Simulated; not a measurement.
Ge (diamond, Fd-3m) at seven volumes, PBEsol (plane waves, PAW), scaled uniformly. One row is withheld.

```csv
V (Å³/atom),P (GPa)
20.795,7.97
21.481,?
22.166,2.19
22.852,0.00
23.537,-1.85
24.223,-3.41
24.908,-4.69
```

Q: Fit the shown pressures and predict the withheld one.

A: Third-order Birch–Murnaghan: P = (3/2)B₀(x^(7/2) − x^(5/2))[1 + (3/4)(B′ − 4)(x − 1)] with x = (V₀/V)^(2/3). Least squares on the six rows gives V₀ = 22.849 Å³/atom, B₀ = 67.16 GPa, B′ = 4.89. At V = 21.481, x = 1.0420 and P = 4.82 GPa. The run itself gave 4.83 GPa.

Symmetry was held in the PBEsol relaxation.

Potentials: the earlier of the program's two PAW sets. The files were generated under PBE; for other functionals the program regenerates the frozen cores, and for LDA and PBEsol the local potential too.
